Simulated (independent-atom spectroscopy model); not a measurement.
**X-ray reflectivity of Ag / NbN / Si**

Calculated: specular X-ray reflectivity by Parratt recursion with Névot-Croce roughness and Henke factors; no beam divergence or background; θ is the grazing angle of incidence, not 2θ. Photon energy 10000 eV; layers from the top.

| layer | density (g/cm³) | thickness (nm) | roughness of its top (nm) |
| --- | --- | --- | --- |
| Ag | 9.6 | 2.67 | 0.14 |
| NbN | 8.13 | 36.9 | 0.35 |
| Si | 2.33 | substrate | 0.35 |

(θ (°), log₁₀ R): (0.070, -0.01), (0.090, -0.01), (0.110, -0.02), (0.130, -0.02), (0.150, -0.03), (0.170, -0.03), (0.190, -0.03), (0.210, -0.04), (0.230, -0.05), (0.250, -0.06), (0.270, -0.07), (0.290, -0.09), (0.310, -0.17), (0.330, -0.60), (0.350, -0.72), (0.370, -0.99), (0.390, -0.86), (0.410, -1.61), (0.430, -1.19), (0.450, -1.18), (0.470, -1.83), (0.490, -1.61), (0.510, -1.38), (0.530, -1.72), (0.550, -2.23), (0.570, -1.71), (0.590, -1.67), (0.610, -2.13), (0.630, -2.37), (0.650, -1.92), (0.670, -1.92), (0.690, -2.39), (0.710, -2.59), (0.730, -2.14), (0.750, -2.13), (0.770, -2.55), (0.790, -2.86), (0.810, -2.39), (0.830, -2.32), (0.850, -2.66)

The reflectivity stays below one half from 0.33° on. Away from its ends the grid shows 7 minima deeper than 0.02 in log₁₀ R, and log₁₀ R is -2.7 at 0.85°.
